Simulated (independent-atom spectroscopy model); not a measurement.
## Cs₂CuBrCl₃: ion backscattering

Material: Cs₂CuBrCl₃, density 3.805 g/cm³ (from a DFT-relaxed cell). Calculated for a thin film: kinematic factor at the mean atomic weight, Rutherford cross section in the laboratory frame with L'Ecuyer screening, area = atoms × cross section. Energy loss, isotope splitting and nuclear resonances are left out, resolution is ideal, and atoms about as light as the ion give no peak.

Conditions: 2.3 MeV ⁴He ions, scattering angle 160°.

```tsv
energy (keV)	assignment	relative intensity	kinematic factor	cross section (b/sr)
1481	Cl	14.1	0.6441	0.293
1801	Cu	13.9	0.7830	0.866
1893	Br	20.3	0.8232	1.26
2046	Cs	100.0	0.8897	3.12
```

Task: How do the shares of the listed intensity compare with the atomic fractions?

Result: Cs: 67.4 % of the intensity, 28.6 % of the atoms; Br: 13.7 % of the intensity, 14.3 % of the atoms; Cl: 9.5 % of the intensity, 42.9 % of the atoms; Cu: 9.4 % of the intensity, 14.3 % of the atoms. The Rutherford cross section grows roughly as Z².
